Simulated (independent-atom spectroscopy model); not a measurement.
# X-ray reflectivity of CaF₂ / TiSi₂ / Ga₂O₃ / SrTiO₃

Model calculation of the specular X-ray reflectivity by Parratt recursion with Névot-Croce roughness and Henke factors; no beam divergence or background; θ is the grazing angle of incidence, not 2θ. Photon energy 8047.8 eV; layers from the top.

```
 layer  density (g/cm³)  thickness (nm)  roughness of its top (nm)
  CaF₂             2.93            7.83                        0.8
 TiSi₂             3.44            12.3                       0.25
 Ga₂O₃             5.18            1.65                       0.55
SrTiO₃             5.12       substrate                       0.28
```

(θ (°), log₁₀ R): (0.100, -0.01), (0.150, -0.02), (0.200, -0.04), (0.250, -0.10), (0.300, -0.93), (0.350, -1.10), (0.400, -2.60), (0.450, -2.19), (0.500, -1.99), (0.550, -2.43), (0.600, -3.31), (0.650, -2.82), (0.700, -2.73), (0.750, -3.11), (0.800, -4.37), (0.850, -3.86), (0.900, -3.58), (0.950, -3.94), (1.000, -5.20), (1.050, -4.14), (1.100, -3.87), (1.150, -4.05), (1.200, -4.70), (1.250, -5.20), (1.300, -4.68), (1.350, -4.73), (1.400, -5.32), (1.450, -6.14), (1.500, -5.30), (1.550, -5.23), (1.600, -5.65), (1.650, -6.25), (1.700, -5.63), (1.750, -5.43), (1.800, -5.56), (1.850, -6.00), (1.900, -6.95), (1.950, -7.64), (2.000, -7.42), (2.050, -7.50), (2.100, -6.69), (2.150, -6.32), (2.200, -6.26), (2.250, -6.44), (2.300, -6.90), (2.350, -7.59), (2.400, -7.21), (2.450, -6.90), (2.500, -6.81), (2.550, -6.84)

The reflectivity stays below one half from 0.3° on. Away from its ends the grid shows 10 minima deeper than 0.02 in log₁₀ R, and log₁₀ R is -6.8 at 2.55°.
